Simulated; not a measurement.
A: Hf (hcp, Mg type), a = b = 3.2042 Å, c = 5.0691 Å, α = β = 90.00°, γ = 120.00°
B: CdSiP2 (chalcopyrite), a = 5.7239 Å, b = 5.7239 Å, c = 10.5825 Å, α = 90.00°, β = 90.00°, γ = 90.00°
C: GeO$_{2}$ (rutile), a = 4.4875 Å, b = 4.4875 Å, c = 2.9050 Å, α = 90.00°, β = 90.00°, γ = 90.00°

Scan: energy against volume (even scaling of the relaxed cell, symmetry kept). One method and one kind of scan serve all of them; meshes and ranges differ. All were relaxed with their symmetry unable to fall. Hf is run without spin polarisation. Relaxed CdSiP2 has the space group of a phase filed in the COD or a table of measured cells, and wasn't matched to it further. Spin-orbit coupling is left out.

Put the candidates in order of bulk modulus at fixed cell shape (fitted), lowest first, for PBE (plane waves to 420 eV, PAW, scalar-relativistic).

B (74.6 GPa), A (107 GPa), C (211 GPa)

(Under strain, the slope of the energy per volume gives the stress and its curvature an elastic modulus.)
